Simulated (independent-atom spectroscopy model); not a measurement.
## X-ray reflectivity of CaF₂ / C / SiC

Simulated: specular X-ray reflectivity by Parratt recursion with Névot-Croce roughness and Henke factors; no beam divergence or background; θ is the grazing angle of incidence, not 2θ. Photon energy 8047.8 eV; layers from the top.

```
layer  density (g/cm³)  thickness (nm)  roughness of its top (nm)
 CaF₂             3.15            2.52                       0.84
    C             1.87            31.9                       0.84
  SiC             3.21       substrate                       0.48
```

```tsv
θ (°)	log₁₀ R
0.08	-0.01
0.11	-0.01
0.14	-0.02
0.17	-0.02
0.2	-0.04
0.23	-0.06
0.26	-0.22
0.29	-1.17
0.32	-1.05
0.35	-1.70
0.38	-2.42
0.41	-1.68
0.44	-1.79
0.47	-2.50
0.5	-2.57
0.53	-2.13
0.56	-2.25
0.59	-2.86
0.62	-2.96
0.65	-2.54
0.68	-2.60
0.71	-3.12
0.74	-3.42
0.77	-2.95
0.8	-2.93
0.83	-3.34
0.86	-3.92
0.89	-3.39
0.92	-3.26
0.95	-3.56
0.98	-4.36
1.01	-3.90
1.04	-3.62
1.07	-3.81
1.1	-4.59
1.13	-4.54
1.16	-4.03
1.19	-4.09
1.22	-4.71
1.25	-5.45
1.28	-4.50
1.31	-4.41
1.34	-4.85
1.37	-8.21
1.4	-5.01
1.43	-4.77
1.46	-5.05
1.49	-6.14
1.52	-5.51
1.55	-5.14
```

The reflectivity stays below one half from 0.29° on. Away from its ends the grid shows 11 minima deeper than 0.02 in log₁₀ R, and log₁₀ R is -5.1 at 1.55°.
